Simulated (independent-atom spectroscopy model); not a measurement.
Simulated ion backscattering from a thin film (Rutherford cross sections with L'Ecuyer screening, mean atomic weights, no energy loss or resonances); ideal resolution, and atoms about as light as the ion give no peak. Conditions: 2 MeV ⁴He ions, scattering angle 170°.

Q: Which composition gives this spectrum?

```csv
energy (keV),relative intensity
725,9.0
995,4.6
1557,100.0
```

In this model the signal per atom, relative to the largest, is 0.0678 for the peak at 725, 0.137 for the peak at 995, 1.00 for the peak at 1557.

A. Na₃CuO₃
B. NaCu₂O₂
C. Na₈Cu₅O₁₀
D. NaCu₃O₄

A: D. Assignments: 725 O, 995 Na, 1557 Cu. Intensity over signal per atom gives O 9.0/0.0678 ≈ 130, Na 4.6/0.137 ≈ 33, Cu 100.0/1.00 ≈ 100, in the ratio 4 : 1 : 3.
